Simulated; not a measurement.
VOs: which magnetic state is lowest?

The calculation used DFT PBE, scalar-relativistic, plane waves, PAW.

```cif
data_structure
_symmetry_space_group_name_H-M 'P 1'
_symmetry_Int_Tables_number 1
_cell_length_a 2.7634
_cell_length_b 2.7634
_cell_length_c 4.2580
_cell_angle_alpha 90.000
_cell_angle_beta 90.000
_cell_angle_gamma 120.000
_cell_volume 28.16
loop_
_atom_site_label
_atom_site_type_symbol
_atom_site_fract_x
_atom_site_fract_y
_atom_site_fract_z
_atom_site_occupancy
V1 V 0.66667 0.33333 0.00000 1
Os1 Os 0.00000 0.00000 0.50000 1
```

The plane-wave cutoff is 420 eV. The Γ-centred k-mesh is 18×18×10. The occupation rule is Gaussian smearing, 0.1 eV. The list of starting moments (μB, in atom order) is 3.5 0 and the check for lower electronic states after the SCF is off.

Each order was relaxed in cell and atoms. Site moments are spin moments in atom-centred spheres that scale with the neighbour distance. The states are those that the runs reached from these starts; a lower one can exist. No antiferromagnetic start is among these.

Problem. Starts tried: no spin; large parallel starting moments. Which state comes out lowest, and what are the moments?

Solution. The lowest state is ferromagnetic, reached from the start “large parallel starting moments”, with site moments (μB) V +0.57.

| start | ends | energy above lowest (meV/atom) | site moments (μB) | gap on mesh (eV) | volume (Å³/atom) |
| --- | --- | --- | --- | --- | --- |
| no spin | non-magnetic | 5.64 | none over 0.05 | metal | 14.00 |
| large parallel starting moments | ferromagnetic | 0.00 | V +0.57 | metal | 14.03 |

Cost: 2 runs of about 4.1 core-minutes in all, on Arm Neoverse V1 (shared hosts).